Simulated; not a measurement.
SbO2 (space group C2/c)

```
SbO2
1.0
    5.97415    -2.41386     0.00000
    5.97415     2.41386     0.00000
   -1.41515     0.00000     5.14582
Sb O
4 8
Direct
  0.27698   0.72302   0.75000
  0.72302   0.27698   0.25000
  0.00000   0.50000   0.00000
  0.50000   0.00000   0.50000
  0.31908   0.49389   0.03168
  0.68092   0.50611   0.96832
  0.50611   0.68092   0.46832
  0.49389   0.31908   0.53168
  0.75340   0.87040   0.83429
  0.24660   0.12960   0.16571
  0.12960   0.24660   0.66571
  0.87040   0.75340   0.33429
```

The atoms are displaced by Q × the pattern below (from a DFPT mode at Γ, largest move 1; Q in Å), at fixed cell.

```csv
atom,x,y,z
Sb1,-0.088,0.000,0.014
Sb2,-0.088,0.000,0.014
Sb3,0.311,0.185,0.192
Sb4,0.311,-0.185,0.192
O5,-0.138,0.327,-0.133
O6,-0.138,0.327,-0.133
O7,-0.138,-0.327,-0.133
O8,-0.138,-0.327,-0.133
O9,-0.710,-0.272,-0.650
O10,-0.710,-0.272,-0.650
O11,-0.710,0.272,-0.650
O12,-0.710,0.272,-0.650
```

These are LDA (plane waves to 420 eV, PAW, scalar-relativistic) values and carry that method's errors. k mesh 6×6×5 (Γ-centred), Fermi-Dirac smearing 0.05 eV. SbO2 was relaxed with its symmetry unable to fall. Spin-orbit coupling is left out, though Sb is heavy. This is one of several known forms of SbO2; the measured ambient cells at hand have space group No. 33.

At one point of the scan the forces (eV/Å) are:

```json
[
 {"atom": "Sb1", "Fx": "0.717", "Fy": "0.064", "Fz": "-0.117"},
 {"atom": "Sb2", "Fx": "0.717", "Fy": "-0.064", "Fz": "-0.117"},
 {"atom": "Sb3", "Fx": "-2.523", "Fy": "-1.527", "Fz": "-1.604"},
 {"atom": "Sb4", "Fx": "-2.523", "Fy": "1.527", "Fz": "-1.604"},
 {"atom": "O5", "Fx": "0.231", "Fy": "-0.361", "Fz": "0.147"},
 {"atom": "O6", "Fx": "0.084", "Fy": "-0.355", "Fz": "0.140"},
 {"atom": "O7", "Fx": "0.084", "Fy": "0.355", "Fz": "0.140"},
 {"atom": "O8", "Fx": "0.231", "Fy": "0.361", "Fz": "0.147"},
 {"atom": "O9", "Fx": "0.732", "Fy": "0.144", "Fz": "0.869"},
 {"atom": "O10", "Fx": "0.759", "Fy": "0.391", "Fz": "0.565"},
 {"atom": "O11", "Fx": "0.759", "Fy": "-0.391", "Fz": "0.565"},
 {"atom": "O12", "Fx": "0.732", "Fy": "-0.144", "Fz": "0.869"}
]
```

Task: Which point is it?
(A) Q = 0.050 Å
(B) Q = 0.083 Å
(C) Q = 0.100 Å
(D) Q = 0.067 Å

Result: C, Q = 0.100 Å

(For displaced atoms, the force is minus the slope of the energy, and its curvature is a force constant, which sets phonon frequencies.)
